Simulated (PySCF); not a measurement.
A molecule or molecular ion has these computed properties:

| Quantity | Value |
|---|---|
| highest occupied level (PBE/def2-TZVPD, PySCF; gas phase, geometry B3LYP-D3(BJ)/def2-SVP) | -12.45 eV |
| orbital gap (B3LYP/def2-TZVPD, PySCF; gas phase, geometry PBE0-D3(BJ)/def2-SVP) | 3.77 eV |
| mean static polarisability (B3LYP/def2-TZVPD, PySCF; gas phase, geometry PBE0-D3(BJ)/def2-SVP) | 54.3 bohr³ |
| orbital gap (PBE/def2-TZVPD, PySCF; gas phase, geometry B3LYP-D3(BJ)/def2-SVP) | 2.13 eV |
| highest occupied level (B3LYP/def2-TZVPD, PySCF; gas phase, geometry PBE0-D3(BJ)/def2-SVP) | -13.39 eV |
| mean static polarisability (PBE/def2-TZVPD, PySCF; gas phase, geometry B3LYP-D3(BJ)/def2-SVP) | 55.5 bohr³ |

Task: Which substance is it?
A. GeI2 (SMILES [I][Ge][I])
B. C2H3I (SMILES C=CI)
C. CdI2 (SMILES [I][Cd][I])
D. C2H4I⁺, singlet cation (SMILES C[CH+]I)

Result: D, the singlet cation C2H4I⁺ (SMILES C[CH+]I). Its positive charge pulls the occupied levels far down. The others are neutral and differ: C2H3I (SMILES C=CI) has highest occupied level -6.06 eV (PBE/def2-TZVPD, PySCF; gas phase, geometry B3LYP-D3(BJ)/def2-TZVP) and orbital gap 4.33 eV (PBE/def2-TZVPD, PySCF; gas phase, geometry B3LYP-D3(BJ)/def2-TZVP); CdI2 (SMILES [I][Cd][I]) has mean static polarisability 115 bohr³ (PBE/def2-TZVPD, PySCF; gas phase, geometry r2SCAN-D4/def2-SVP) and highest occupied level -6.63 eV (PBE/def2-TZVPD, PySCF; gas phase, geometry r2SCAN-D4/def2-SVP); GeI2 (SMILES [I][Ge][I]) has mean static polarisability 116 bohr³ (PBE/def2-TZVPD, PySCF; gas phase, geometry r2SCAN-D4/def2-SVP) and highest occupied level -6.33 eV (PBE/def2-TZVPD, PySCF; gas phase, geometry r2SCAN-D4/def2-SVP).
